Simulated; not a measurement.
ZrGe2:
```cif
data_Ge8Zr4
_chemical_formula_sum 'Ge8 Zr4'
_space_group_name_H-M_alt 'Cmcm'
_space_group_IT_number 63
_space_group_name_Hall '-C 2c 2'
_cell_length_a 3.84631
_cell_length_b 15.13140
_cell_length_c 3.80918
_cell_angle_alpha 90.000
_cell_angle_beta 90.000
_cell_angle_gamma 90.000
loop_
_atom_site_label
_atom_site_type_symbol
_atom_site_symmetry_multiplicity
_atom_site_Wyckoff_symbol
_atom_site_fract_x
_atom_site_fract_y
_atom_site_fract_z
_atom_site_occupancy
Ge1 Ge 4 c 0.00000 0.25025 0.75000 1
Zr1 Zr 4 c 0.00000 0.10470 0.25000 1
Ge2 Ge 4 c 0.00000 0.44048 0.25000 1
```
(The calculation used a cell of 6 atoms; values per cell refer to that cell.)

Relaxed at zero pressure with the unnamed program at the PBE level (PAW).

**Question.** The volume is lowered by 6 % and shape and atoms relax at that volume. What pressure results, and how do the axes share the change?

**Answer.** 7.6 GPa; a -1.9 %, b -2.6 %, c -1.7 %; the energy rises by 25 meV/atom.

**Question.** Give the new structure.

**Answer.** 
Space group Cmcm (No. 63); a = 3.7751 Å, b = 14.7391 Å, c = 3.7453 Å, α = β = γ = 90.00°

```csv
atom,site,symmetry,x,y,z
Ge,4c,m2m,0.0000,0.2502,0.7500
Zr,4c,m2m,0.0000,0.1041,0.2500
Ge,4c,m2m,0.0000,0.4399,0.2500
```

The phase is kept; no other phase was compared at this pressure.

The workflow started from an entry of the Crystallography Open Database (COD). Its standing as an ambient phase is unchecked. The cell was relaxed with PBE under the symmetry of its start; its stability against distortions is not shown here. The run is not spin-polarised.

Potentials: the later of the program's two PAW sets.
